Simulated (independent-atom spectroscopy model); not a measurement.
Data sheet for BaN₂ from an independent-atom model

Density 4.978 g/cm³ (from a cell in the Crystallography Open Database); formula mass 165 g/mol; mass fractions Ba 83.1 %, N 16.9 %.

**Microprobe k-ratios.** Simulated microprobe data: single-scattering Monte Carlo (8000 tracks, Dirac elastic cross sections, Joy-Luo stopping), k-ratios against notional pure-element standards, absorption on the way out, no fluorescence or Coster-Kronig feeding. H to Be give no line. Absorption of lines under 1 keV comes from tables that are poor there, so their k-ratios are uncertain by tens of per cent; lines near an edge of the matrix are ill-defined too.

Beam 15 keV at normal incidence, take-off angle 40°.

| line | mass share (%) | k-ratio | k / mass fraction | escaping fraction | mean depth (nm) |
| --- | --- | --- | --- | --- | --- |
| Ba Lα | 83.1 | 0.760 | 0.92 | 0.94 | 300 |
| N Kα | 16.9 | 0.131 | 0.77 | 0.33 | 390 |

**Electron backscattering and penetration.** Monte Carlo simulation with 6000 electron tracks, free-atom Dirac elastic cross sections and the Joy-Luo stopping power; no straggling, secondaries or channelling.

Beam tilt 45° from the normal.

```csv
beam (keV),backscatter coefficient,mean exit energy / beam energy,depth holding 99 % of tracks (nm),median deposition depth (nm),radius holding 90 % of exits (nm)
3,0.43,0.73,94,25,54
20,0.48,0.77,1800,500,1000
25,0.48,0.77,2600,720,1500
```

Time and hardware: of two timed runs behind this (inputs of 6 atoms), the shorter took 0.67 s of wall time and the longer 1.3 s, on one thread of Intel Xeon at 2.6 GHz (Ice Lake). The hosts were shared with other jobs.
